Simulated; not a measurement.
Q: Each is relaxed and computed with DFT-PBEsol with PAW potentials. Which is the only metal?
A) SiGeC2, P-4m2 (Si on 1a, C on 2g, Ge on 1c)
B) SiCO4, I-4 (Si on 2a, C on 2c, O on 8g)
C) SiMo2C, P6_3/mmc (Si on 2d, Mo on 4f, C on 2a)
D) SiBCN, P3m1 (B on 1b, Si on 1c, C on 1b, N on 1c)

A: C, SiMo2C, P6_3/mmc (Si on 2d, Mo on 4f, C on 2a). SiMo2C: metal; SiBCN: gap 2.40 eV (indirect); SiCO4: gap 6.96 eV (indirect); SiGeC2: gap 1.38 eV (indirect). Typed or built starts, not in the databases checked: SiMo2C, P6_3/mmc (Si on 2d, Mo on 4f, C on 2a); SiBCN, P3m1 (B on 1b, Si on 1c, C on 1b, N on 1c); SiCO4, I-4 (Si on 2a, C on 2c, O on 8g); SiGeC2, P-4m2 (Si on 1a, C on 2g, Ge on 1c). All cells were relaxed under the symmetry of their starts (and spin orders); stability against distortions was not tested throughout. Rows with no word on spin ran without spin polarisation. Scalar-relativistic: spin–orbit coupling is off unless named, which matters more the heavier the elements.

Potentials: the earlier of the program's two PAW sets. The files were generated under PBE; for other functionals the program regenerates the frozen cores, and for LDA and PBEsol the local potential too.
